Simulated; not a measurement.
Ba₂N (space group R-3m)

```cif
data_Ba6N3
_chemical_formula_sum 'Ba6 N3'
_space_group_name_H-M_alt 'R-3m :H'
_space_group_IT_number 166
_space_group_name_Hall '-R 3 2"'
_cell_length_a 4.02109
_cell_length_b 4.02109
_cell_length_c 22.78472
_cell_angle_alpha 90.000
_cell_angle_beta 90.000
_cell_angle_gamma 120.000
loop_
_atom_site_label
_atom_site_type_symbol
_atom_site_symmetry_multiplicity
_atom_site_Wyckoff_symbol
_atom_site_fract_x
_atom_site_fract_y
_atom_site_fract_z
_atom_site_occupancy
Ba1 Ba 6 c 0.00000 0.00000 0.26788 1
N1 N 3 a 0.00000 0.00000 0.00000 1
```
(The calculation used a cell of 3 atoms; values per cell refer to that cell.)

The volume is varied about the relaxed value V₀ at fixed cell shape. The atoms relax within the cell's symmetry.

Method: PBE (plane waves to 420 eV, PAW, scalar-relativistic). k mesh 14×14×14 (Γ-centred), Fermi-Dirac smearing 0.05 eV. The energy includes the smearing's −TS. Compression counts positive. Ba2N was relaxed with its symmetry unable to fall. The zero of ΔE is the relaxed starting cell.

```tsv
V (Å³/cell)	P (GPa)	ΔE (eV/atom)
95.72	2.5	…
98.37	1.8	0.014
101.03	1.1	0.006
103.69	0.5	0.001
106.35	0.0	0.000
109.01	-0.5	0.001
111.67	-0.9	0.005
114.33	-1.3	0.011
116.99	-1.6	0.019
```

**Question.** What belongs in the gaps?

**Answer.** 
- 95.72, ΔE (eV/atom): 0.025

(A scan under strain: stresses follow from slopes of the energy per volume, elastic moduli from its curvatures.)
